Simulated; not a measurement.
**Collinear states of HfVF$_{6}$**

Level of theory: DFT r2SCAN, scalar-relativistic, plane waves, PAW.

```
CELL_PARAMETERS angstrom
0.00000 4.02100 4.02100
4.02100 0.00000 4.02100
4.02100 4.02100 0.00000
ATOMIC_POSITIONS crystal
Hf 0.00000 0.00000 0.00000
V 0.50000 0.50000 0.50000
F 0.24491 0.24491 0.75509
F 0.75509 0.75509 0.24491
F 0.75509 0.24491 0.24491
F 0.24491 0.75509 0.75509
F 0.24491 0.75509 0.24491
F 0.75509 0.24491 0.75509
```

The plane-wave cutoff is 500 eV, the Γ-centred k-mesh is 6×6×6 and the occupation rule is Gaussian smearing, 0.02 eV. The list of starting moments (μB, in atom order) is 0 2 0 0 0 0 0 0. The check for lower electronic states after the SCF is asked for but not made.

All runs keep this geometry, which isn't relaxed for the lowest state (largest force there 0.641 eV/Å, pressure 4.2 GPa) and needn't be a stable compound; relaxing each order can shift differences of a few meV. Site moments are spin moments in atom-centred spheres that scale with the neighbour distance. The states are those that the runs reached from these starts; a lower one can exist. No antiferromagnetic start is among these.

Q: Starts tried: no spin; ferromagnetic. Which state comes out lowest, and what are the moments?

A: The lowest state is ferromagnetic, reached from the start “ferromagnetic”, with site moments (μB) V +2.24.

```json
{"start": "no spin", "ends": "non-magnetic", "energy above lowest (meV/atom)": "356", "site moments (μB)": "none over 0.05", "gap on mesh (eV)": "metal", "P (GPa)": "2.6"}
{"start": "ferromagnetic", "ends": "ferromagnetic", "energy above lowest (meV/atom)": "0.00", "site moments (μB)": "V +2.24", "gap on mesh (eV)": "2.39", "P (GPa)": "4.2"}
```

Cost: 2 runs of about 1.3 core-minutes in all, on Arm Neoverse V1 (shared hosts).